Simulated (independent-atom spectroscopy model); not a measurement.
Photoelectron survey of SmMg₂

Material: SmMg₂, density 4.1 g/cm³ (from a cell in the Crystallography Open Database). Simulated without chemical shifts from Dirac-Slater cross sections, dipole angular factors and TPP-2M paths; analyser transmission is flat. The TPP-2M gap parameter is set to 0, which shortens the paths if the solid is an insulator. At this photon energy non-dipole terms are ignored and TPP-2M is extrapolated. Listed are full shells bound by more than 14 eV, with kinetic energy above 150 eV and area above 1 % of the strongest (a doublet is listed only if both partners pass the cuts on binding and kinetic energy, and then whole if its stronger partner passes 1 %); Auger lines and the 2s levels of N, O and F are left out, and shallow levels are bands in real solids.

Input settings:

```yaml
task: "xps"
elements: ["Sm", "Mg"]
counts: [1, 2]
density: 4.1   # g/cm^3
photon_energy: 5414.7   # eV
source_analyser_angle: 54.7   # deg
valence_electrons: 13
tpp_gap_parameter: 0.0   # eV
```

Conditions: photon energy 5414.7 eV, 54.7° between source and analyser.

Peaks as binding energy (eV) (assignment, relative intensity): 21.3 (Sm 5p, 5.8), 37.4 (Sm 5s, 2.5), 88.6 (Mg 2s, 4.0), 129.0 (Sm 4d, 26.6), 247.4 (Sm 4p3/2, 26.1), 265.6 (Sm 4p1/2, 14.6), 347.2 (Sm 4s, 13.8), 1083.4 (Sm 3d5/2, 73.5), 1110.9 (Sm 3d3/2, 53.2), 1303.0 (Mg 1s, 56.5), 1419.8 (Sm 3p3/2, 100.0), 1541.0 (Sm 3p1/2, 53.4), 1723.0 (Sm 3s, 42.8).

Q: How do the shares of the listed intensity compare with the atomic fractions?

A: Sm: 87.2 % of the intensity, 33.3 % of the atoms; Mg: 12.8 % of the intensity, 66.7 % of the atoms. Subshell cross sections and mean free paths differ from peak to peak.
